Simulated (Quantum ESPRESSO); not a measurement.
Field gradients of HgTe from a PBE PAW density (pw.x of a modified build of Quantum ESPRESSO, JTH datasets) with the all-electron reconstruction of Petrilli and co-workers, 20 Ha, k-mesh 10×10×4 through Γ:

```xyz
6
Lattice="4.6629 0.0000 0.0000 -2.3315 4.0382 0.0000 0.0000 0.0000 10.4080" Properties=species:S:1:pos:R:3 pbc="T T T"
Hg     1.6048     2.7796     0.0000
Hg     1.4533     0.0000     6.9387
Hg    -0.7267     1.2586     3.4693
Te     1.1977     2.0745     5.2040
Te     2.2675     0.0000     1.7347
Te    -1.1337     1.9637     8.6733
```
The geometry is a computed Materials Project entry, not a measured one. It is HgTe in P3₂21; whether this form has been observed was not checked. Stability against distortions was not tested. Forces on the atoms reach 0.20 eV/Å at this level.

Vzz is the sum of three terms, each taken along its main axis: the smooth valence density, the ions (nucleus and frozen core) with the augmentation charges of all other spheres, and the all-electron minus smooth density in the atom's own sphere. The split hangs on the datasets.  Cores are frozen. Hg, Te had no test against all-electron runs. Spin–orbit coupling is left out, a limit on Hg, Te.

```csv
site,smooth valence density,ions and other spheres,own sphere,Vzz (a.u.)
"Hg (atoms 1, 2, 3)",0.086,0.108,?,?
"Te (atoms 4, 5, 6)",0.006,-0.043,?,?
```

Problem. What belongs in the gaps?

Solution. 
- Hg (atoms 1, 2, 3), own sphere: -5.493
- Hg (atoms 1, 2, 3), Vzz (a.u.): -5.299
- Te (atoms 4, 5, 6), own sphere: -3.682
- Te (atoms 4, 5, 6), Vzz (a.u.): -3.719
